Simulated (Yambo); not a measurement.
Yambo run on SiO$_{2}$ (space group I-4, No. 82). The wavefunctions come from this Quantum ESPRESSO step (PBEsol, PseudoDojo standard norm-conserving files, scalar-relativistic):

```
&CONTROL
  calculation = 'nscf'
  pseudo_dir = './pseudo'
  outdir = './out'
/
&SYSTEM
  ibrav = 0
  nat = 12
  ntyp = 2
  ecutwfc = 84.0
  ecutrho = 336.0
  occupations = 'fixed'
  force_symmorphic = .true.
  nbnd = 275
/
&ELECTRONS
  conv_thr = 1.2000000000000002e-08
  diago_full_acc = .true.
  diago_thr_init = 1e-08
/
ATOMIC_SPECIES
O 15.9990 O.upf
Si 28.0850 Si.upf
CELL_PARAMETERS angstrom
 -4.367225000000   4.367225000000   2.501915000000
  4.367225000000  -4.367225000000   2.501915000000
  4.367225000000   4.367225000000  -2.501915000000
ATOMIC_POSITIONS crystal
O   0.244070000000   0.266680000000   0.434790000000
O   0.190720000000   0.755930000000   0.022610000000
O   0.831890000000   0.809280000000   0.565210000000
O   0.733320000000   0.168110000000   0.977390000000
O   0.671610000000   0.963850000000   0.300220000000
O   0.628610000000   0.328390000000   0.292240000000
O   0.663630000000   0.371390000000   0.699780000000
O   0.036150000000   0.336370000000   0.707760000000
Si   0.591300000000   0.443740000000   0.498000000000
Si   0.906700000000   0.408700000000   0.852440000000
Si   0.945740000000   0.093300000000   0.502000000000
Si   0.556260000000   0.054260000000   0.147560000000
K_POINTS automatic
2 2 2 0 0 0
```

Yambo input:

```
rim_cut
gw0
dyson
el_el_corr
HF_and_locXC
ppa
em1d
RandQpts= 1000000
RandGvec= 1 Ry
EXXRLvcs= 84 Ry
VXCRLvcs= 336 Ry
Chimod= "HARTREE"
% BndsRnXp
 1 | 274 |
%
NGsBlkXp= 7 Ry
% LongDrXp
 1.0 | 1.0 | 1.0 |
%
PPAPntXp= 27.2114 eV
% GbndRnge
 1 | 274 |
%
GTermKind= "BG"
DysSolver= "n"
ExtendOut
% QPkrange
 1 | 1 | 32 | 33 |
 2 | 2 | 32 | 33 |
 3 | 3 | 32 | 33 |
 4 | 4 | 32 | 33 |
%
```

k points by index: 1 = Γ, 2 = X, 3 = N, 4 = M.

The o-*.qp file then holds:

```
#    K-point    Band    Eo [eV]    E [eV]    E-Eo [eV]    Vxc [eV]    Vnlxc [eV]    Sc|Eo [eV]    Sc|E [eV]    dSc/dw|Eo [eV]    Re(Z)    Im(Z)
#
    1    32    0.000000    -1.893327    -1.893327    -19.68816    -25.63386    3.651908    4.052376    -5.755319    0.825419    -0.985111E-3
    1    33    5.871751    6.902688    1.030937    -9.128739    -5.140415    -2.825060    -2.957388    -3.492552    0.886250    -0.703874E-3
    2    32    -0.080433    -1.970773    -1.890340    -19.71642    -25.66032    3.652731    4.053550    -5.769457    0.825065    -0.001011
    2    33    7.096783    8.333664    1.236881    -10.15205    -5.864320    -2.881458    -3.050848    -3.726351    0.879553    -0.744845E-3
    3    32    -0.104042    -2.014254    -1.910212    -19.58513    -25.54324    3.643400    4.047906    -5.761943    0.825253    -0.001013
    3    33    8.110010    9.551951    1.441941    -10.96935    -6.249320    -3.070520    -3.278086    -3.916827    0.874170    -0.777557E-3
    4    32    -0.004405    -1.900813    -1.896409    -19.68192    -25.62784    3.648269    4.049511    -5.757050    0.825376    -0.001005
    4    33    8.059664    9.592814    1.533150    -11.67569    -6.681252    -3.233304    -3.461285    -4.046164    0.870553    -0.761298E-3
```
(The two width columns are left out.) Convergence of these settings isn't established.

Geometry of the Materials Project entry, not relaxed at this level.

This is not the ordinary phase of the substance; no match was found in the copy of COD used, and its stability was not checked.
